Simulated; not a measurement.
Crystals of one structure type (rock salt) and one family of elements, relaxed and computed with DFT-LDA with PAW potentials.

| crystal | V (Å³/atom) | gap (eV) |
|---|---|---|
| NaF | 11.41 | 6.46 |
| LiCl | 15.29 | 6.48 |
| NaCl | 20.39 | 5.07 |
| NaI | 30.66 | 3.62 |
| KBr | 32.33 | 4.32 |
| RbCl | 32.43 | 4.85 |
| RbBr | 37.05 | ? |

Problem. Fit a straight line to E_g against V and predict the withheld value.

Solution. Least squares on the 6 shown rows: E_g = -0.110 × V + (7.746), with a scatter of 0.48. For RbBr this gives 3.67. The run itself gave 4.16, above the line by about as much as the scatter.

All cells were relaxed under the symmetry of their starts (and spin orders); stability against distortions was not tested throughout. Spin–orbit coupling is left out wherever it is not named.

Potentials: the later of the program's two PAW sets.
